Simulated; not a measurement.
Relaxed-ion elastic tensor of KNbO$_{3}$ (cubic perovskite, Pm-3m) in GPa (Voigt order), r²SCAN (plane waves, PAW); density 4.68 g/cm³, 12.76 Å³ per atom.

```json
[
 {"": "1", "1": "424", "2": "80.9", "3": "80.9", "4": "0.0", "5": "0.0", "6": "0.0"},
 {"": "2", "1": "80.9", "2": "424", "3": "80.9", "4": "0.0", "5": "0.0", "6": "0.0"},
 {"": "3", "1": "80.9", "2": "80.9", "3": "424", "4": "0.0", "5": "0.0", "6": "0.0"},
 {"": "4", "1": "0.0", "2": "0.0", "3": "0.0", "4": "101", "5": "0.0", "6": "0.0"},
 {"": "5", "1": "0.0", "2": "0.0", "3": "0.0", "4": "0.0", "5": "101", "6": "0.0"},
 {"": "6", "1": "0.0", "2": "0.0", "3": "0.0", "4": "0.0", "5": "0.0", "6": "101"}
]
```

Task: Is the crystal mechanically stable?

Result: Yes: the smallest eigenvalue of C is 101 GPa.

Task: Work out the Voigt, Reuss and Hill averages.

Result: K_V = 195, K_R = 195, K_H = 195; G_V = 129, G_R = 121, G_H = 125 GPa.

Task: Give Young's modulus, Poisson's ratio, Pugh's ratio and the universal anisotropy index.

Result: E = 9KG/(3K + G) = 309 GPa; ν = 0.24; K/G = 1.56 (brittle by the Pugh limit of 1.75); A_U = 5G_V/G_R + K_V/K_R − 6 = 0.34.

Task: Estimate the sound speeds and the Debye temperature.

Result: v_l = √((K + 4G/3)/ρ) = 8790 m/s, v_t = √(G/ρ) = 5170 m/s, mean 5730 m/s; Θ = (h/k)(3n/4πV)^(1/3) v_m = 730 K.

Task: Give the Zener ratio and Young's modulus along [100], [110] and [111].

Result: A = 2C44/(C11 − C12) = 0.59; 1/E = S11 − 2(S11 − S12 − S44/2)Γ with Γ = 0, 1/4, 1/3 gives 398, 284, 259 GPa.

Task: Solve the Christoffel equation for the three sound speeds along [100], [110], [111].

Result: Eigenvalues of C_ijkl n_j n_l equal ρv². In km/s, slowest first: [100] 4.65, 4.65, 9.52; [110] 4.65, 6.06, 8.69; [111] 5.63, 5.63, 8.40.

This is a known high-temperature phase of the composition, computed here at zero pressure and temperature. The cell was relaxed with r²SCAN under the symmetry of its start. At this level the phase is dynamically unstable (imaginary phonons). The run is not spin-polarised.

Potentials: the later of the program's two PAW sets.
